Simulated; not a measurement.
Crystals of one structure type (CsCl type) and one family of elements, relaxed and computed with PBE in a plane-wave PAW code.

```
crystal  V (Å³/atom)  B₀ by P(V) fit (GPa)
-------  -----------  --------------------
BN              6.24                   241
BAs            12.70                   103
GaP            16.65                  70.6
AlAs           17.77                  73.5
GaAs           19.20                  62.7
InP            20.50                     ?
InAs           22.82                  56.7
```

Problem. Fit a straight line to ln B₀ against ln V and predict the withheld value.

Solution. Least squares on the 6 shown rows: ln B₀ = -1.15 × ln V + (7.569), with a scatter of 5 %. For InP this gives 60.1. The run itself gave 63.9, slightly further from the line than the scatter.

Constructed cells (a structure type filled with these elements, in neither database checked): BN, CsCl type; BAs, CsCl type; GaP, CsCl type; AlAs, CsCl type; GaAs, CsCl type; InP, CsCl type; InAs, CsCl type. Not the usual ambient phase: BN, CsCl type; BAs, CsCl type; GaP, CsCl type; AlAs, CsCl type; GaAs, CsCl type; InP, CsCl type; InAs, CsCl type. All cells were relaxed under the symmetry of their starts (and spin orders); stability against distortions was not tested throughout. Scalar-relativistic: spin–orbit coupling is off unless named, which matters more the heavier the elements.

Potentials: the later of the program's two PAW sets.
